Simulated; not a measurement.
Starting cell, CoPtO₂ (delafossite type, space group R-3m):

```xyz
4
Lattice="1.4268 0.8238 5.9680 -1.4268 0.8238 5.9680 0.0000 -1.6476 5.9680" Properties=species:S:1:pos:R:3 pbc="T T T"
Pt     0.0000     0.0000     0.0000
Co     0.0000     0.0000     8.9521
O      0.0000     0.0000     2.0115
O      0.0000     0.0000    15.8926
```

Scan: atom 3 (O, nearest neighbour Co at 1.913 Å; its periodic images, 2.9 Å or more away, move with it) is displaced along Cartesian [110], direction (0.707, 0.707, 0.000) in Cartesian axes, by s. The other atoms stay.

All values below come from PBE (plane waves to 420 eV, PAW, scalar-relativistic). k mesh 13×13×13 (Γ-centred), Fermi-Dirac smearing 0.05 eV. The energy includes the smearing's −TS. With partly filled bands, energies and forces of such displacements shift with the k mesh and the smearing. On this mesh the relaxed cell isn't quite at rest: it carries a pressure of -0.2 GPa (compression positive) at the zero of the scan. CoPtO2 is run without spin polarisation and with no Hubbard U. CoPtO2 was placed on the delafossite prototype; in this space group it isn't among the measured cells at hand, so whether it has been observed is unchecked. CoPtO2 was relaxed with its symmetry unable to fall. Spin-orbit coupling is left out, though Pt is heavy. The zero of ΔE is the undisplaced structure.

Question: Predict the ΔE (eV/cell) at s (Å) = -0.570, -0.342, -0.114, 0.114, 0.342, 0.570.

Answer: 
| s (Å) | ΔE (eV/cell) |
|---|---|
| -0.570 | 3.193 |
| -0.342 | 1.067 |
| -0.114 | 0.108 |
| 0.114 | 0.099 |
| 0.342 | 0.778 |
| 0.570 | 1.701 |

(A displaced cell: forces are minus the slopes of the energy, force constants its curvatures, and phonons follow from these.)
